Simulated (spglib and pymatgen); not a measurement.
Film: SiRu, Pm-3m (No. 221), a = b = c = 2.9161 Å, α = β = γ = 90.00°.

Substrate: MgO, Fm-3m (No. 225), a = b = c = 4.1940 Å, α = β = γ = 90.00°; face (111).

How well do low-index faces of SiRu match MgO (111)? Give a small common cell within about 3 % in length and 1 % in angle.

Several could match; the one computed here: lattice matching after Zur and McGill, cells up to 250 Å², about 3 % in length and 1 % in angle, strain as put on the film; geometry alone, chemistry at the interface ignored.

| film face | film meshes | substrate meshes | area (Å²) | side 1 (Å) | side 2 (Å) | angle (°) | strain 1 (%) | strain 2 (%) |
|---|---|---|---|---|---|---|---|---|
| (001) | 7 | 8 | 60.9 | 2.97 | 20.55 | 90.0 | +1.7 | +0.7 |
| (110) | 5 | 8 | 60.9 | 2.97 | 20.55 | 90.0 | +1.7 | -0.4 |
| (111) | 7 | 13 | 99.0 | 10.69 | 10.69 | 60.0 | -2.0 | -2.0 |
| (211) | 5 | 14 | 106.6 | 5.14 | 20.76 | 90.0 | +1.7 | +0.7 |

MgO: Coordinates from mp-1265 of the Materials Project (computed, not measured).

Coordinates from mp-381 of the Materials Project (computed, not measured). By spglib and pymatgen, symprec 0.01 Å.
